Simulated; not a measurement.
Al:
```xyz
1
Lattice="2.7010 0.0000 0.0000 0.0000 2.7010 0.0000 0.0000 0.0000 2.7010" Properties=species:S:1:pos:R:3 pbc="T T T"
Al     0.0000     0.0000     0.0000
```

Relaxed with PBEsol. Special points in fractions of this cell's reciprocal vectors: Γ (0.000, 0.000, 0.000); X (0.000, 0.500, 0.000); M (0.500, 0.500, 0.000); R (0.500, 0.500, 0.500).

**Question.** List the band energies nearest the Fermi level at these points for DFT-PBEsol with PAW potentials.

**Answer.** In eV from the Fermi level; about four levels below and three above (degenerate sets whole), none deeper than 8.9 eV; … stands for higher levels left out; points with the same levels are listed once.

```
k              below              above
-  -----------------  -----------------
Γ                  –        8.03 8.03 …
X        -5.20 -4.15  10.60 12.91 12.91
M  -0.52 -0.52 -0.17       2.14 16.57 …
R                  –     2.97 2.97 2.97
```

Space group Pm-3m (simple cubic). The start of the workflow was typed in or built on a structure type; neither database checked (COD, Materials Project) lists it. It is not the phase usual at ambient conditions (space group No. 225). The PBEsol relaxation kept the symmetry of its start. At this level the phase is mechanically unstable.

Potentials: the earlier of the program's two PAW sets. The files were generated under PBE; for other functionals the program regenerates the frozen cores, and for LDA and PBEsol the local potential too.
